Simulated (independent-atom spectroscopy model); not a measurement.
# Simulated characterisation of CaH₈Cl₂O₄

Density 1.524 g/cm³ (from a DFT-relaxed cell); formula mass 183 g/mol; mass fractions Ca 21.9 %, H 4.4 %, Cl 38.7 %, O 35.0 %.

**Ion backscattering.** Simulated ion backscattering from a thin film (Rutherford cross sections with L'Ecuyer screening, mean atomic weights, no energy loss or resonances); ideal resolution, and atoms about as light as the ion give no peak.

Conditions: 3 MeV ⁷Li ions, scattering angle 150°.

| energy (keV) | assignment | relative intensity | kinematic factor | cross section (b/sr) |
| --- | --- | --- | --- | --- |
| 515 | O | 32.6 | 0.1716 | 0.0653 |
| 1418 | Cl | 100.0 | 0.4728 | 0.400 |
| 1550 | Ca | 70.2 | 0.5166 | 0.562 |

**Neutron scattering length density.** Calculated from tabulated bound coherent scattering lengths (real part) and cross sections, with absorption scaled as 1/v; nuclear scattering only.

Wavelength 1.798 Å, hydrogen as deuterium at the same cell volume (the density given is that of the natural compound).

```
Scattering length density                                : 5.04 × 10⁻⁶ Å⁻²
Critical q                                               : 0.0159 Å⁻¹
Absorption coefficient                                   : 0.338 cm⁻¹
Incoherent coefficient                                   : 0.136 cm⁻¹
N × coherent cross section (no crystal structure)        : 0.439 cm⁻¹
1/e length, absorption and incoherent                    : 21.1 mm
X-ray scattering length density at Cu Kα (rₑNΣf₁, Henke) : 13.5 × 10⁻⁶ Å⁻²
```
